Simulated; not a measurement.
Input:

Input:
```yaml
crystal:
  lattice:
    - [-1.4275352084, 1.4275352084, 2.4686491976]
    - [1.4275352084, -1.4275352084, 2.4686491976]
    - [1.4275352084, 1.4275352084, -2.4686491976]
  atoms:
    - { symbol: Ga, position: [0.756135045, 0.756135045, 0.0] }
    - { symbol: N, position: [0.358864955, 0.358864955, 0.0] }
kpoints:
  mp_grid: { grid: [13, 13, 13] }
basis: { xc_grid: 2 }
hamiltonian:
  xc: pbesol
  pseudopotentials: { paw: { folder: ./paw }, kind: paw }
scf:
  occupations: { method: gaussian, width: 0.01 }
relax:
  f_tol: 0.002
  max_steps: 60
  cell: { stress_tol: 0.03 }
output: { eigenvalues: true }
```

Output (shortened):

```
Pseudopotential: Ga, paw, valence charge 13
Pseudopotential: N, paw, valence charge 5
Functional definition: PBEsol
Crystal: 2 atoms, lattice volume = 20.123 Å³
Basis set: ecut = 420 eV, 405 PW (Γ), exchange–correlation on 48×48×48 points (8 copies of the dense FFT grid, shifted against one another)
Bands: 13, of which v1, the nominal top of the filled ones, is band 9 counted from 1 (8 counted from 0)
Symmetry: 8 space group operations
Space group: I4mm (ITA 107), of the structure as read, at distance tolerance 2.7e-5 Å
k-points: 196 of 2197 (time reversal used)
SCF iter   1: F=—  HF=-4122.553105 eV  |F-HF|=—  |Δ(HF+E_count)|=         —  Δρ=1.08e-1  dr2=1.77e0  ethr=3.10e-3  ⟨swp⟩=4.9  Hψ=12800  notcnv=0
preconditioner: auto → none
SCF iter   2: F=—  HF=-4122.131611 eV  |F-HF|=—  |Δ(HF+E_count)|=   4.21e-1  Δρ=4.58e-2  dr2=2.90e-1  ethr=3.10e-3  ⟨swp⟩=2.0  Hψ=4939  notcnv=0
SCF iter   3: F=—  HF=-4122.065376 eV  |F-HF|=—  |Δ(HF+E_count)|=   6.62e-2  Δρ=9.89e-3  dr2=7.61e-3  ethr=1.61e-3  ⟨swp⟩=2.3  Hψ=3899  notcnv=0
SCF iter   4: F=—  HF=-4122.060841 eV  |F-HF|=—  |Δ(HF+E_count)|=   4.54e-3  Δρ=1.26e-3  dr2=1.79e-4  ethr=4.23e-5  ⟨swp⟩=2.1  Hψ=5519  notcnv=0
SCF iter   5: F=—  HF=-4122.060603 eV  |F-HF|=—  |Δ(HF+E_count)|=   2.38e-4  Δρ=1.92e-4  dr2=2.92e-6  ethr=9.96e-7  ⟨swp⟩=2.0  Hψ=5104  notcnv=0
SCF iter   6: F=—  HF=-4122.060600 eV  |F-HF|=—  |Δ(HF+E_count)|=   2.37e-6  Δρ=1.74e-5  dr2=3.66e-8  ethr=5.56e-10  ⟨swp⟩=3.9  Hψ=13322  notcnv=0
SCF iter   7: F=-4122.060600 eV  HF=-4122.060600 eV  |F-HF|=1.94e-10  |Δ(HF+E_count)|=   2.56e-8  Δρ=1.82e-6  dr2=3.52e-10  ethr=2.03e-10  ⟨swp⟩=4.6  Hψ=10085  notcnv=0
SCF 1 converged in 7 iterations: F = -4122.060600 eV  dr2 = 3.52e-10
relax step   1: F+E_penalty+E_count = -4122.06060011 eV  Δ(F+E_penalty+E_count) = +0.000e0 eV  max|allowed force component| = 2.754e-4 eV/Å  Δτ_max = 0.0000 Å  P = +0.003 GPa  Ω = 20.123 Å³  (7 SCF iters, dr2 threshold 1.00e-7 eV, accepted)
Crystal: 2 atoms, lattice volume = 20.123 Å³
iter 1 solved again at ethr=1.30e-8 eV; its pass at ethr=3.10e-3 eV (dr2=2.34e-6 eV) is discarded
SCF iter   1: F=—  HF=-4122.060600 eV  |F-HF|=—  |Δ(HF+E_count)|=         —  Δρ=1.82e-6  dr2=3.57e-10  ethr=1.30e-8  ⟨swp⟩=3.1  Hψ=20427  notcnv=0
preconditioner: auto → none
SCF iter   2: F=—  HF=-4122.060600 eV  |F-HF|=—  |Δ(HF+E_count)|=   1.38e-7  Δρ=9.28e-7  dr2=7.39e-11  ethr=1.99e-12  ⟨swp⟩=2.1  Hψ=4354  notcnv=0
SCF iter   3: F=—  HF=-4122.060600 eV  |F-HF|=—  |Δ(HF+E_count)|=  2.73e-11  Δρ=1.90e-7  dr2=2.75e-12  ethr=1.00e-12  ⟨swp⟩=2.0  Hψ=3994  notcnv=0
iter 4 did not close the SCF: its close was put off for the readings that it lacked (scf_convergence_deferred on its scf_iter line)
SCF iter   4: F=-4122.060600 eV  HF=-4122.060600 eV  |F-HF|=0.00e0  |Δ(HF+E_count)|=  1.82e-12  Δρ=7.14e-8  dr2=4.05e-13  ethr=1.00e-12  ⟨swp⟩=1.0  Hψ=2548  notcnv=0
iter 5 did not close the SCF: its close was put off for the readings that it lacked (scf_convergence_deferred on its scf_iter line)
SCF iter   5: F=-4122.060600 eV  HF=-4122.060600 eV  |F-HF|=0.00e0  |Δ(HF+E_count)|=  1.82e-12  Δρ=1.16e-8  dr2=9.61e-15  ethr=1.00e-12  ⟨swp⟩=1.0  Hψ=2548  notcnv=0
iter 6 did not close the SCF: its close was put off for the readings that it lacked (scf_convergence_deferred on its scf_iter line)
SCF iter   6: F=-4122.060600 eV  HF=-4122.060600 eV  |F-HF|=9.09e-13  |Δ(HF+E_count)|=  9.09e-13  Δρ=1.33e-9  dr2=1.73e-16  ethr=1.00e-12  ⟨swp⟩=1.0  Hψ=2548  notcnv=0
iter 7 did not close the SCF: its close was put off for the readings that it lacked (scf_convergence_deferred on its scf_iter line)
SCF iter   7: F=-4122.060600 eV  HF=-4122.060600 eV  |F-HF|=9.09e-13  |Δ(HF+E_count)|=    0.00e0  Δρ=3.20e-10  dr2=1.13e-17  ethr=1.00e-12  ⟨swp⟩=1.0  Hψ=2548  notcnv=0
SCF iter   8: F=-4122.060600 eV  HF=-4122.060600 eV  |F-HF|=9.09e-13  |Δ(HF+E_count)|=    0.00e0  Δρ=3.78e-11  dr2=1.99e-19  ethr=1.00e-12  ⟨swp⟩=1.1  Hψ=5928  notcnv=0
SCF 2 converged in 8 iterations: F = -4122.060600 eV  dr2 = 1.99e-19
relax step   2: F+E_penalty+E_count = -4122.06060011 eV  Δ(F+E_penalty+E_count) = -1.673e-10 eV  max|allowed force component| = 2.832e-4 eV/Å  Δτ_max = 0.0000 Å  P = +0.003 GPa  Ω = 20.123 Å³  stress off target by 6.30e-3 GPa  SCF on the basis re-selected at …
basis re-selected at this cell: Δ(F+E_penalty+E_count) = -1.673e-10 eV, ΔP =  0.000 GPa vs the last step
the relaxation is at rest under the 8 symmetry operations that the run kept from its start: a minimum is not shown …
SCF converged after 8 iterations
Stability not checked: this state was not tested for a lower state beside it, because too few of the mixer's solves of this state at the end of the SCF gave a …
Free energy (F): -4122.060600 eV
Harris-Foulkes:  -4122.060600 eV  (|F-HF|=9.09e-13)
Internal energy: -4122.060600 eV  (E = F + TS)
E sigma→0 (E₀):  -4122.060600 eV
Fermi energy:    12.410926 eV
--- Per-component energies (eV) ---
  E_band       = 26.314768
  E_kinetic    = 240.864968
  E_local      = -1224.695972  (includes V_loc(G=0)·N_el)
  E_nonlocal   = -52.781111
  E_hartree    = 816.074662
  E_xc         = -121.318365
  E_vxc        = -130.763959  (∫ρ·V_xc dr)
  E_paw        = -2081.599802  (= ΣΔE_a)
  E_vpaw       = -438.459110  (= ΣTr[D̂ρ^β])
  E_aug_tail   = 0.000629  (compensation charges beyond the density's cutoff)
  E_ewald      = -1699.496686
  E_core_change = 0.891078  (= ΣΔE_core)
  E_smearing   =  0.000000  (= −TS)
  E_closure    = 0.000000  (closes the sum)
  Σ components = -4122.060600   (vs F -4122.060600, Δ=0.00e0)
  [band-id]    e_kinetic+e_local+e_nonlocal+2·e_hartree+e_vxc+e_vpaw+e_augmentation_tail = 26.314768   (vs E_band 26.314768, Δ=1.69e-8)
--- Forces (eV/Å), atoms counted from 1 ---
  atom   1  Ga     0.00000000     0.00000000    -0.00028315
  atom   2  N      0.00000000     0.00000000     0.00028315
  max |Σ_I F_I| component: 6.88e-10 eV/Å
--- Stress (GPa, compression-positive) ---
        0.006303       0.000000       0.000000
        0.000000       0.006303       0.000000
        0.000000       0.000000      -0.004935
  P = ⅓ Tr σ = 0.0026 GPa (0.026 kbar)
--- Band table (eV; the first three rows and the last of 196) ---
  k-point 0: bands = ["-4.9799", "-2.1816", "-2.1292", "-1.9937", "-1.9937", "-1.8315", "11.4720", "11.4720", "11.6429", "13.6171", "22.6917", "24.9568", "24.9568"]
  k-point 1: bands = ["-4.8178", "-2.1745", "-2.1104", "-2.0047", "-1.9817", "-1.8540", "10.5918", "11.2559", "11.5107", "14.6028", "22.6225", "23.4475", "24.9241"]
  k-point 2: bands = ["-4.3722", "-2.1434", "-2.0725", "-2.0181", "-1.9409", "-1.8988", "9.2987", "10.6844", "11.1434", "16.1114", "21.5780", "22.5979", "23.8194"]
  k-point 195: bands = ["-3.8213", "-2.2026", "-1.8206", "-1.8131", "-1.8016", "-0.2688", "4.2744", "9.3437", "9.9974", "14.8280", "21.3081", "21.8848", "27.0334"]
--- Relaxed structure (1 steps of the walk, 1 accepted, 1 SCFs on fresh bases) ---
  F+E_penalty+E_count = -4122.06060011 eV   max|allowed force component| = 2.832e-4 eV/Å   (the final SCF, on the basis selected at the relaxed cell)
  cell:  # Å, volume = 20.1230 Å³
    - [-1.4275352084, 1.4275352084, 2.4686491976]
    - [1.4275352084, -1.4275352084, 2.4686491976]
    - [1.4275352084, 1.4275352084, -2.4686491976]
  atoms:
    - { symbol: Ga, position: [0.7561350449999998, 0.7561350449999998, 0.0] }
    - { symbol: N, position: [0.35886495499999993, 0.35886495499999993, 0.0] }
```

Cost: very roughly 8 core-seconds on shared cores.

The first step of the workflow began from a Materials Project structure, measured or hypothetical; the Crystallography Open Database copy checked does not list it. It is not the phase usual at ambient conditions (wurtzite, space group No. 186; zinc blende, No. 216, is metastable). Symmetry was held in the PBEsol relaxation; its stability against distortions is not shown here. Scalar-relativistic: spin–orbit coupling is off unless named, which matters more the heavier the elements.

Potentials: the earlier of the program's two PAW sets. The files were generated under PBE; for other functionals the program regenerates the frozen cores, and for LDA and PBEsol the local potential too.

The program is a plane-wave DFT code.
